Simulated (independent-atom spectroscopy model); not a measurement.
Simulated microprobe data: single-scattering Monte Carlo (8000 tracks, Dirac elastic cross sections, Joy-Luo stopping), k-ratios against notional pure-element standards, absorption on the way out, no fluorescence or Coster-Kronig feeding. H to Be give no line.

Q: At 15 keV and take-off angle 40° a compound of density 4.659 g/cm³ gives the k-ratios Ti Kα 0.234, Br Lα 0.710. It holds only these elements. What is its simplest formula?

A: The composition follows by iterating the matrix correction: TiBr₂, with mass fractions Ti 23.1 %, Br 76.9 %. The matrix corrections, mass fraction over k-ratio, are Ti 0.99, Br 1.08; the escaping fractions of the generated X-rays are Ti 0.92, Br 0.71.

Run: 0.54 s of CPU time on 1 thread of Intel(R) Xeon(R) Processor @ 2.60GHz (shared host), peak memory 0.87 GiB. The time includes the standards where they had not yet been cached.
